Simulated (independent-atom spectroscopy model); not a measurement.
## X-ray reflectivity of AlAs / Si

Model calculation of the specular X-ray reflectivity by Parratt recursion with Névot-Croce roughness and Henke factors; no beam divergence or background; θ is the grazing angle of incidence, not 2θ. Photon energy 8047.8 eV; layers from the top.

```
layer  density (g/cm³)  thickness (nm)  roughness of its top (nm)
 AlAs             3.28            1.91                       0.64
   Si             2.33       substrate                       0.29
```

(θ (°), log₁₀ R): (0.100, -0.01), (0.150, -0.02), (0.200, -0.04), (0.250, -0.84), (0.300, -1.38), (0.350, -1.74), (0.400, -2.02), (0.450, -2.25), (0.500, -2.45), (0.550, -2.62), (0.600, -2.78), (0.650, -2.92), (0.700, -3.06), (0.750, -3.19), (0.800, -3.31), (0.850, -3.43), (0.900, -3.54), (0.950, -3.66), (1.000, -3.77), (1.050, -3.87), (1.100, -3.98), (1.150, -4.09), (1.200, -4.20), (1.250, -4.31), (1.300, -4.43), (1.350, -4.54), (1.400, -4.66), (1.450, -4.77), (1.500, -4.90), (1.550, -5.02), (1.600, -5.15), (1.650, -5.29), (1.700, -5.43), (1.750, -5.57), (1.800, -5.73), (1.850, -5.89), (1.900, -6.06), (1.950, -6.25), (2.000, -6.45), (2.050, -6.68)

The reflectivity stays below one half from 0.25° on. Away from its ends the grid shows no minima deeper than 0.02 in log₁₀ R, and log₁₀ R is -6.7 at 2.05°.
